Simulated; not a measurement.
A starting guess for Cu:

```yaml
crystal:
  lattice:
    - [0.00000, 1.80746, 1.80746]
    - [1.80746, 0.00000, 1.80746]
    - [1.80746, 1.80746, 0.00000]
  atoms:
    - { symbol: Cu, position: [0.00000, 0.00000, 0.00000] }
```

### Question
What pressure does the unnamed program at the PBEsol level (PAW) find here?

### Answer
-6.4 GPa.

### Question
Cell and atoms are relaxed under the start's symmetry. What changes?

### Answer
The volume shrinks by 4.2 % and the energy changes by -10 meV/atom; space group Fm-3m. Structure at the end of this first relaxation, on a 16×16×16 k-mesh:
```yaml
crystal:
  lattice:
    - [0.00000, 1.78196, 1.78196]
    - [1.78196, 0.00000, 1.78196]
    - [1.78196, 1.78196, 0.00000]
  atoms:
    - { symbol: Cu, position: [0.00000, 0.00000, 0.00000] }
```

The cell was relaxed with PBEsol under the symmetry of its start. No spin polarisation was allowed.

Potentials: the earlier of the program's two PAW sets. The files were generated under PBE; for other functionals the program regenerates the frozen cores, and for LDA and PBEsol the local potential too.
